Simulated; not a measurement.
According to r²SCAN (plane waves, PAW), La₂TaReN₆ in the cubic phase (Fm-3m; La on 8c, Ta on 4b, Re on 4a, N on 24e) relaxes to a = 8.015 Å. La has 12 nearest neighbours from 2.83 Å (cuboctahedral); Ta has 6 nearest neighbours from 2.05 Å (octahedral); Re has 6 nearest neighbours from 1.96 Å (octahedral). Against the elements it lies at -110 kJ/mol of atoms, with no fitted shifts.

Electronic character: metallic (no gap). Gap from r²SCAN with spin–orbit coupling: none (metallic). The magnetic state found is non-magnetic (starting moments vanished).

The bulk modulus is 248 GPa. Bader charges are La +2.01, Ta +2.62, Re +2.50, N -1.52 e.

The start of the workflow was typed in or built on a structure type; neither database checked (COD, Materials Project) lists it. Whether it is the stable phase at ambient conditions was not checked. The r²SCAN relaxation kept the symmetry of its start; whether a distortion lowers the energy is not shown. The workflow began spin-polarised and lost its moments. The references are the lowest solids computed at this level, not always the standard phases (solids in place of the gases). Spin–orbit coupling is left out wherever it is not named.

Potentials: the later of the program's two PAW sets.
